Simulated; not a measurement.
The elements of this relaxed crystal are hidden behind letters.

```
lattice vectors (Å)
   2.6775    0.0000    0.0000
  -1.3387    2.3188    0.0000
   0.0000    0.0000    4.1885
fractional positions
X 0.0000 0.0000 0.0000
Z 0.6667 0.3333 0.5000
```

The calculation used DFT PBE, scalar-relativistic, plane waves, PAW. Plane waves to 420 eV, a 24×24×14 mesh through Γ for the 2-atom cell and 0.10 eV Gaussian smearing; collinear spin.

```
Space group                                 : P-6m2 (No. 187)
Conventional cell                           : a = 2.677 Å, c = 4.188 Å
Volume per atom                             : 13.00 Å³
Density                                     : 16.04 g/cm³
Formation energy                            : +0.03 eV/atom
Gap on the 24×24×14 mesh of the 2-atom cell : 0 eV (a metal)
Net moment per atom                         : 0.99 μB
```

Energies are uncorrected and count from the elements' standard states at the same level.

Problem. X is a d-block element of period 4 and Z is a d-block element of period 6. Which elements are they?

Solution. X = Co, Z = Ir, so the formula is CoIr. Density times volume gives a mean mass of 16.04 × 13.00/1.6605 = 125.6 u per atom, and this set has 125.6 u. Co is surrounded by 6 Ir at 2.60 Å and 6 Co at 2.68 Å; Ir has 6 Co at 2.60 Å and 6 Ir at 2.68 Å. Other sets within the hints have nearly the same mass, so mass alone doesn't settle it; this one was computed.

Spin–orbit coupling, which can matter for Ir, is left out. The magnetic state reached may not be the lowest. Symmetry constrained the relaxation, so the result can be a saddle point.

Wall times with 2 atoms in the input, where recorded: PBE single point, 3.9 s; PBE cell relaxation (2 runs), 13 s to 5.1 min each. They ran on one thread of Intel Xeon Platinum 8375C (Ice Lake). Launch command: `dft run input.yaml --threads 1 --pin off --max-ram 2560MiB --backend cpu --events-out ev --progress --plain --runs-dir out`. The times give a sense of scale, and aren't a controlled comparison. The hosts were shared with other jobs. The program was a development build.
